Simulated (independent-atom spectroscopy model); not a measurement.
**Ion backscattering of KNaICl**

Material: KNaICl, density 2.687 g/cm³ (from a DFT-relaxed cell). Calculated for a thin film: kinematic factor at the mean atomic weight, Rutherford cross section in the laboratory frame with L'Ecuyer screening, area = atoms × cross section. Energy loss, isotope splitting and nuclear resonances are left out, resolution is ideal, and atoms about as light as the ion give no peak.

Conditions: 2 MeV ⁴He ions, scattering angle 170°.

| energy (keV) | assignment | relative intensity | kinematic factor | cross section (b/sr) |
| --- | --- | --- | --- | --- |
| 995 | Na | 4.1 | 0.4974 | 0.150 |
| 1275 | Cl | 10.1 | 0.6375 | 0.370 |
| 1330 | K | 12.7 | 0.6651 | 0.464 |
| 1765 | I | 100.0 | 0.8823 | 3.65 |
